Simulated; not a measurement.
Theory: DFT PBE, scalar-relativistic, plane waves, PAW. Settings: cutoff 420 eV, Γ-centred meshes spaced at most about 0.3 Å⁻¹ (2π included), Gaussian smearing. No spin polarisation.

Temperature and zero-point effects are left out.

Two relaxed structures of SrMgCl4:

A.

```
Sr Mg Cl
1.0
     4.71992    0.00000    0.00000
     0.00000    4.71992    0.00000
     0.00000    0.00000    6.80973
Sr Mg Cl
1 1 4
Direct
  0.50000 0.50000 0.50000
  0.00000 0.00000 0.00000
  0.50000 0.00000 0.23147
  0.00000 0.50000 0.76853
  0.50000 0.00000 0.76853
  0.00000 0.50000 0.23147
```

B.

```
Sr Mg Cl
1.0
     5.08380    0.00000    0.00000
     0.00000    5.06345    0.00000
    -1.89289    0.00000    6.58075
Sr Mg Cl
1 1 4
Cartesian
  1.5955 2.6922 3.2904
  0.0000 4.2740 0.0000
  1.5195 0.1271 1.5529
  -0.9372 2.7172 5.0309
  1.6714 0.1271 5.0279
  4.1281 2.7172 1.5499
```

Question: Which is lower in energy, and by how much?

Answer: B is lower, by 127 meV/atom. A has Sr and Mg ordered on fluorite sites, space group P4/mmm (No. 123), 25.3 Å³/atom and a gap of 3.14 eV on its mesh; B has space group P2 (No. 3), 28.2 Å³/atom and a gap of 4.77 eV. Counting Cl atoms around Mg and Sr (those within 1.25 times the shortest such distance or 1.15 times the sum of covalent radii), A has Sr 8, Mg 8 and B has Sr 8, Mg 4. The lower one is the more open, so pressure narrows the difference. Origin: A, invented; B, invented, then shaken at random and relaxed again. Shaken at random and relaxed again, A falls into B, 127 meV/atom lower, so it is a saddle point or a shallow minimum.

Kohn–Sham gaps at this level usually fall short of measured ones. Cells without such a test can be saddle points.
